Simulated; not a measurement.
Hg3Pt: distorted cells

Theory: DFT PBEsol, scalar-relativistic, plane waves, PAW.

Settings: cutoff 420 eV, Γ-centred mesh 10×10×10 on the computed 4-atom cell, Gaussian smearing of 0.10 eV; no spin polarisation.

Reference cell:

```xyz
4
Lattice="4.3442 0.0000 0.0000 0.0000 4.3442 0.0000 0.0000 0.0000 4.3442" Properties=species:S:1:pos:R:3 pbc="T T T"
Hg    0.0000    2.1721    2.1721
Hg    2.1721    0.0000    2.1721
Hg    2.1721    2.1721    0.0000
Pt    0.0000    0.0000    0.0000
```

Each variant moves atoms of this cell by the vectors given, if any (Å), and then applies a symmetric strain (tensor components, Cartesian axes). The reference cell isn't relaxed at this level. Energies are per atom at zero smearing, counted from the lowest variant. Pressure is positive in compression.

1. strain (xx yy zz yz xz xy, %) -1.91 -1.91 -1.91 0.00 0.00 0.00
2. strain (xx yy zz yz xz xy, %) 0.70 0.70 0.70 0.00 0.00 0.00
3. strain (xx yy zz yz xz xy, %) 0.31 0.31 0.31 0.00 0.00 0.00
4. strain (xx yy zz yz xz xy, %) 4.31 4.31 4.31 0.00 0.00 0.00
5. strain (xx yy zz yz xz xy, %) -2.43 -2.43 -2.43 0.00 0.00 0.00

```
result  ΔE (meV/atom) P (GPa)
     A          226.9   -12.65
     B           64.1    -8.89
     C            0.0    -0.95
     D            3.5    -2.65
     E           51.0    -8.17
```

Task: Which variant gave which result?

Result: A is 4, B is 2, C is 5, D is 1, E is 3. The pressure falls as the cell grows: from the smallest volume to the largest the variants are 5, 1, 3, 2, 4.

Spin–orbit coupling is left out, which can shift energies with elements as heavy as these.

Run times: 5 timed runs behind this (PBEsol single point; inputs of 4 atoms) took 16 to 22 s of wall time each (median 18 s), on one thread (processor not recorded). Launch command: `dft run input.yaml --threads 1 --pin off --max-ram 1331MiB --backend cpu --events-out ev --progress --plain --runs-dir out`. The program was a development build.
